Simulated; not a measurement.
An input:

Input:
```yaml
crystal:
  lattice:
    - [4.3224, 0.0, 0.0]
    - [0.0, 4.3224, 0.0]
    - [0.0, 0.0, 4.0364]
  atoms:
    - { symbol: Ca, position: [0.5, 0.5, 0.5] }
    - { symbol: Sc, position: [0.0, 0.0, 0.0] }
    - { symbol: O, position: [0.5, 0.0, 0.0] }
    - { symbol: O, position: [0.0, 0.5, 0.0] }
    - { symbol: F, position: [0.0, 0.0, 0.5] }
kpoints:
  mp_grid: { grid: [6, 6, 6] }
hamiltonian:
  xc: r2scan
  pseudopotentials: { paw: { folder: ./paw }, kind: paw }
scf:
  occupations: { method: gaussian, width: 0.05 }
relax:
  f_tol: 0.02
  max_steps: 150
  cell: {}
output: { eigenvalues: true }
```

How many symmetry operations and irreducible k-points will the run report?

16 operations, 40 of 216 k-points.

With a cutoff of 500 eV, how many plane waves at Γ?

1895.

It took about 90 core-seconds (a rough figure) on shared server cores.

Space group P4/mmm. The start of the workflow was typed in or built on a structure type; neither database checked (COD, Materials Project) lists it. Whether it is the stable phase at ambient conditions was not checked. The cell was relaxed with r²SCAN under the symmetry of its start; whether a distortion lowers the energy is not shown. No spin polarisation was allowed.

Potentials: the earlier of the program's two PAW sets. The files were generated under PBE; for other functionals the program regenerates the frozen cores, and for LDA and PBEsol the local potential too.

The program is a plane-wave DFT code.
